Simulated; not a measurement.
**CsCaH3 (Pm-3m) under strain**

CsCaH3 (Pm-3m) from a database of computed structures, relaxed with r2SCAN in a PAW code. It is cubic, Pm-3m (No. 221); a = 4.604 Å in the conventional setting, 19.52 Å³ an atom. Cs is surrounded by 12 H at 3.26 Å; Ca is surrounded by 6 H at 2.30 Å; H is surrounded by 2 Ca at 2.30 Å and 4 Cs at 3.26 Å.

The axes x, y and z are those of this cell:
```
CELL_PARAMETERS angstrom
4.60425 0.00000 0.00000
0.00000 4.60425 0.00000
0.00000 0.00000 4.60425
ATOMIC_POSITIONS crystal
Cs 0.00000 0.00000 0.00000
Ca 0.50000 0.50000 0.50000
H 0.50000 0.00000 0.50000
H 0.00000 0.50000 0.50000
H 0.50000 0.50000 0.00000
```

Unstrained: The PBE gap is direct at M: 3.143 eV. The r2SCAN gap is direct at M: 3.644 eV. With HSE06 the gap is 4.305 eV and direct, at M. Meshes: PBE 6×6×6, r2SCAN 6×6×6, HSE06 4×4×4. Strains are changes of length per length, and xy shears are angles. After each strain the atoms were relaxed again with r2SCAN within the symmetry that the strain leaves, so tilts or polar shifts that break it weren't tested; points keep the names that they have in the unstrained zone. The values are computed, spin-unpolarised, and not measurements.

Changes of the least gap in eV (an overlap counts as a negative gap):
```csv
strain,volume change (%),space group,PBE,r2SCAN,HSE06,"energy rise, r2SCAN (meV/atom)"
isotropic +2.87 % on every length,+8.9,Pm-3m,+0.077,+0.068,+0.064,10.5
"xy shear, engineering strain (angle) -3.39 %",0.0,Cmmm,-0.075,-0.078,-0.084,1.5
uniaxial +0.38 % along z,+0.4,P4/mmm,-0.002,-0.005,-0.004,0.1
```

Isotropic +2.87 % on every length. HSE06: the gap goes from 4.305 to 4.369 eV (+0.064 eV). Stress change with r2SCAN, compression positive: xx -1.79, yy -1.79, zz -1.79 GPa. For HSE06, dE_g/d ln V = 0.8 eV over this step.

Xy shear, engineering strain (angle) -3.39 %. HSE06: the gap goes from 4.305 to 4.221 eV (-0.084 eV). Stress change with r2SCAN, compression positive: xx +0.01, yy +0.01, zz 0.00, xy +0.71 GPa.

Uniaxial +0.38 % along z, other directions held. Stress change with r2SCAN, compression positive: xx -0.04, yy -0.04, zz -0.19 GPa.

Spin-orbit coupling is left out.

The meshes of the hybrids are coarse, so their gaps aren't converged to the digits shown.

Wall times with 5 atoms in the input: PBE single point (4 runs), 0.99 to 2 s each; r2SCAN single point (4 runs), 2.6 to 4.8 s each; HSE06 single point (4 runs), 25 to 31 s each. They ran on 4 threads of Arm Neoverse V1. Launch command: `dft run input.yaml --threads 4 --pin off --max-ram 4608MiB --backend cpu --events-out ev --progress --plain --runs-dir out`. This isn't a like-for-like benchmark. The hosts were shared, and the program was a development build.
